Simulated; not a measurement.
A run. Input:

Input:
```yaml
crystal:
  lattice:
    - [1.4920628214, 0.8614428716, 4.6247605839]
    - [-1.4920628214, 0.8614428716, 4.6247605839]
    - [0.0, -1.7228857432, 4.6247605839]
  atoms:  # started spin-polarised (starting moments not shown); ended antiferromagnetic
    - { symbol: Cr, position: [0.0, 0.0, 0.0] }
    - { symbol: N, position: [0.25, 0.25, 0.25] }
    - { symbol: Cr, position: [0.5, 0.5, 0.5] }
    - { symbol: N, position: [0.75, 0.75, 0.75] }
kpoints:
  mp_grid: { grid: [11, 11, 11] }
  band_path:
    path:
      - [[0.0, 0.0, 0.0], [0.5, 0.5, 0.5], [0.8102029306, 0.1897970694, 0.5]]  # Γ-T-H_2
      - [[0.5, -0.1897970694, 0.1897970694], [0.5, 0.0, 0.0], [0.0, 0.0, 0.0], [0.3448985347, -0.3448985347, 0.0]]  # H_0-L-Γ-S_0
      - [[0.6551014653, 0.0, 0.3448985347], [0.5, 0.0, 0.5], [0.0, 0.0, 0.0]]  # S_2-F-Γ
      - [VBM, CBM]
    npoints: 16
hamiltonian:
  xc: r2scan
  pseudopotentials: { kind: paw }
magnetization: { spin_polarized: true }
scf:
  n_extra_bands: 11
  convergence: { dr2_threshold: 0.0000000001 }
  occupations: { method: gaussian, width: 0.02 }
checkpoint: { write: static.run }
output:
  forces: true
  stress: true
  eigenvalues: true
  cutoff_correction: 700 eV
  dos:
    e_range: [-15.0, 12.0]
    de: 0.05
    nscf_kmesh: { grid: [16, 16, 16] }
    projected: { site_lists: { cell: [Cr, N] } }
```

Output (shortened):

```
basis.fft_grid_basis auto: the FFT boxes are laid along the combinations [[1, 0, -1], [0, 1, -1], [0, 0, 1]] of the cell's own vectors, 2.984, 2.984 and 4.935 …
Pseudopotential: Cr, paw, valence charge 14
Pseudopotential: N, paw, valence charge 5
Functional definition: r2SCAN
Crystal: 4 atoms, lattice volume = 35.666 Å³
Basis set: ecut = 500 eV, 899 PW (Γ), FFT grids on a1−a3, a2−a3, a3, exchange–correlation on 96×96×144 points (64 copies of the dense FFT grid, shifted against one another)
Bands: 30, of which v1, the nominal top of the filled ones, is band 19 counted from 1 (18 counted from 0)
Symmetry: 12 space group operations
Space group: R-3m (ITA 166), of the structure as read, at distance tolerance 3.3e-5 Å
k-points: 146 of 1331
Starting magnetic order: antiferromagnet; a translation exchanges its spin sublattices: spin-degenerate at every k-point
spin-down is spin-up translated by (0.5, 0.5, 0.5) …
Mixer restart at iter 1: flushing history
spin=Collinear: Kerker preconditioning applied to the charge; magnetization (m = ρ↑ − ρ↓) channel mixes plain (no charge-response kernel on spin).
Mixer restart at iter 4: flushing history
SCF 1 converged in 16 iterations: F = -7538.485651 eV  dr2 = 1.72e-12
Stability not checked (another_mixer)
spin-down is spin-up translated by (0.5, 0.5, 0.5) …
spin-down is spin-up translated by (0.5, 0.5, 0.5) …
spin-down is spin-up translated by (0.5, 0.5, 0.5) …
spin-down is spin-up translated by (0.5, 0.5, 0.5) …
spin-down is spin-up translated by (0.5, 0.5, 0.5) …
spin-down is spin-up translated by (0.5, 0.5, 0.5) …
spin-down is spin-up translated by (0.5, 0.5, 0.5) …
spin-down is spin-up translated by (0.5, 0.5, 0.5) …
spin-down is spin-up translated by (0.5, 0.5, 0.5) …
spin-down is spin-up translated by (0.5, 0.5, 0.5) …
spin-down is spin-up translated by (0.5, 0.5, 0.5) …
spin-down is spin-up translated by (0.5, 0.5, 0.5) …
spin-down is spin-up translated by (0.5, 0.5, 0.5) …
spin-down is spin-up translated by (0.5, 0.5, 0.5) …
spin-down is spin-up translated by (0.5, 0.5, 0.5) …
spin-down is spin-up translated by (0.5, 0.5, 0.5) …
spin-down is spin-up translated by (0.5, 0.5, 0.5) …
spin-down is spin-up translated by (0.5, 0.5, 0.5) …
spin-down is spin-up translated by (0.5, 0.5, 0.5) …
spin-down is spin-up translated by (0.5, 0.5, 0.5) …
spin-down is spin-up translated by (0.5, 0.5, 0.5) …
spin-down is spin-up translated by (0.5, 0.5, 0.5) …
spin-down is spin-up translated by (0.5, 0.5, 0.5) …
spin-down is spin-up translated by (0.5, 0.5, 0.5) …
spin-down is spin-up translated by (0.5, 0.5, 0.5) …
spin-down is spin-up translated by (0.5, 0.5, 0.5) …
spin-down is spin-up translated by (0.5, 0.5, 0.5) …
spin-down is spin-up translated by (0.5, 0.5, 0.5) …
spin-down is spin-up translated by (0.5, 0.5, 0.5) …
spin-down is spin-up translated by (0.5, 0.5, 0.5) …
spin-down is spin-up translated by (0.5, 0.5, 0.5) …
spin-down is spin-up translated by (0.5, 0.5, 0.5) …
spin-down is spin-up translated by (0.5, 0.5, 0.5) …
spin-down is spin-up translated by (0.5, 0.5, 0.5) …
spin-down is spin-up translated by (0.5, 0.5, 0.5) …
spin-down is spin-up translated by (0.5, 0.5, 0.5) …
spin-down is spin-up translated by (0.5, 0.5, 0.5) …
SCF converged after 16 iterations
Magnetization: 0.0000 μB (19.0000 up, 19.0000 down)
Absolute magnetization: 5.7002 μB (∫|ρ↑−ρ↓|, with the PAW one-centre terms)
Spin contamination: 2.7425 ħ² per cell (⟨S²⟩ above its minimum at these occupations)
Per-site moments (μB) at R_I (Å): [(2.369221102335, 0.8558864019221754), (2.047011552432935e-16, 0.8558864019221754), (-2.3692211023350005, 0.8558864019221751), (-2.12843031430242e-16, 0.8558864019221751)]
Free energy (F): -7538.485651 eV
Harris-Foulkes:  -7538.485651 eV  (|F-HF|=1.82e-12)
Internal energy: -7538.485651 eV  (E = F + TS)
E sigma→0 (E₀):  -7538.485651 eV
Estimated correction to a cutoff of 700 eV: -0.010286 eV
Fermi energy:    16.833215 eV
--- Per-component energies (eV) ---
  E_band       = -327.142561
  E_kinetic    = 948.465672
  E_local      = -2802.129698  (includes V_loc(G=0)·N_el)
  E_nonlocal   = 253.362932
  E_hartree    = 1171.619398
  E_xc         = -394.736568
  E_vxc        = -568.187699  (∫ρ·V_xc dr)
  E_paw        = -2666.518488  (= ΣΔE_a)
  E_vpaw       = -536.052625  (= ΣTr[D̂ρ^β])
  E_aug_tail   = 0.000481  (compensation charges beyond the density's cutoff)
  E_vtau       = 34.159524  (kinetic-family band-sum trace: ∫τ·v_τ [+ j·A + Jᵃ·Aᵃ] dr)
  E_ewald      = -4047.945597
  E_core_change = -0.603784  (= ΣΔE_core)
  E_smearing   =  0.000000  (= −TS)
  E_closure    = 0.000000  (closes the sum)
  Σ components = -7538.485651   (vs F -7538.485651, Δ=0.00e0)
--- Forces (eV/Å), atoms counted from 1 ---
  atom   1  Cr     0.00000000     0.00000000     0.00000000
  atom   2  N      0.00000000     0.00000000     0.00000000
  atom   3  Cr     0.00000000     0.00000000     0.00000000
  atom   4  N      0.00000000     0.00000000     0.00000000
  max |Σ_I F_I| component: 0.0 eV/Å
--- Stress (GPa, compression-positive) ---
        0.005264       0.000000       0.000000
        0.000000       0.005264       0.000000
        0.000000       0.000000      -0.022420
  P = ⅓ Tr σ = -0.0040 GPa (-0.040 kbar)
--- Band table (eV; the first three rows and the last of 292) ---
  k-point 0 ↑: bands = ["-59.3023", "-55.8275", "-29.5846", "-29.4017", "-29.4017", "-26.0737", "-25.8692", "-25.8692", "-1.1607", "1.6570", "8.6617", "11.3132", "11.3132", "14.5403", "14.5403", "15.0897", "15.4114", "15.4114", "15.8632", "16.9960", …
  k-point 1 ↑: bands = ["-59.3008", "-55.8259", "-29.5818", "-29.4148", "-29.4048", "-26.0713", "-25.8850", "-25.8727", "-1.0203", "1.6140", "8.8443", "11.3146", "11.3827", "14.0129", "14.1990", "14.5959", "15.0679", "15.5393", "15.8510", "17.2274", …
  k-point 2 ↑: bands = ["-59.2970", "-55.8216", "-29.5745", "-29.4496", "-29.4128", "-26.0648", "-25.9271", "-25.8822", "-0.6282", "1.5149", "9.3277", "11.2681", "11.5684", "12.6190", "13.6200", "13.8041", "14.9558", "15.6425", "16.1097", "17.7293", …
  k-point 145 ↓: bands = ["-59.3007", "-55.8261", "-29.5771", "-29.4149", "-29.4047", "-26.0793", "-25.8849", "-25.8729", "0.0347", "0.1680", "11.1129", "11.4826", "12.1964", "12.6812", "12.8321", "12.9697", "14.8467", "14.9738", "16.0719", "18.5335", …
```

Cost: about 110 core-seconds (a rough figure) on shared cores.

The workflow started from a Materials Project entry (that database holds measured and hypothetical structures alike); the Crystallography Open Database copy checked does not list it. COD files the formula under space group No. 225; this cell is that rock-salt structure, doubled and distorted rhombohedrally by a spin order in which ferromagnetic (111) Cr planes alternate in sign. Whether it is the stable phase at ambient conditions was not checked. The r²SCAN relaxation kept the symmetry of its start, as lowered by the spin order; its stability against distortions is not shown here. Magnetic state: antiferromagnetic, chosen from 3 collinear starts compared on coarse meshes (ties went to the first, and starts can fall back to one state), not a proven ground state. Other orbital occupations within this spin state were not tried. No Hubbard U is applied. Point labels and valley counts follow the cell and symmetry of the run, lower than the named group.

Potentials: the later of the program's two PAW sets.

The program is a plane-wave DFT code.
